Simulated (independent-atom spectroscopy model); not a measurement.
**Angle-resolved photoemission from 12 nm PbS on InP**

Model calculation of the angle-resolved photoelectron peak ratio of a uniform film on a substrate, with effective attenuation lengths from TPP-2M inelastic mean free paths (nominal band gaps) corrected for elastic scattering by the single-scattering albedo, Dirac-Hartree-Slater cross sections, magic-angle geometry in the dipole approximation. Angles are from the surface normal. Film PbS (7.2 g/cm³) on InP (4.81 g/cm³), photon energy 5414.7 eV, peaks Pb 3d5/2 (film) and In 2p3/2 (substrate).

Attenuation lengths: 4.30 nm for the film peak in the film, 2.68 nm for the substrate peak in the film and 2.98 nm in the substrate.

The ratio is R = R∞·[1 − exp(−d/(L_f cos θ))]/exp(−d/(L_s cos θ)), with L_f and L_s the first two lengths and R∞ = 1.340 the ratio of the bulk signals, which holds the third.

```
emission angle (°)  film/substrate ratio
                 0                   111
                10                   119
                20                   149
                30                   226
```
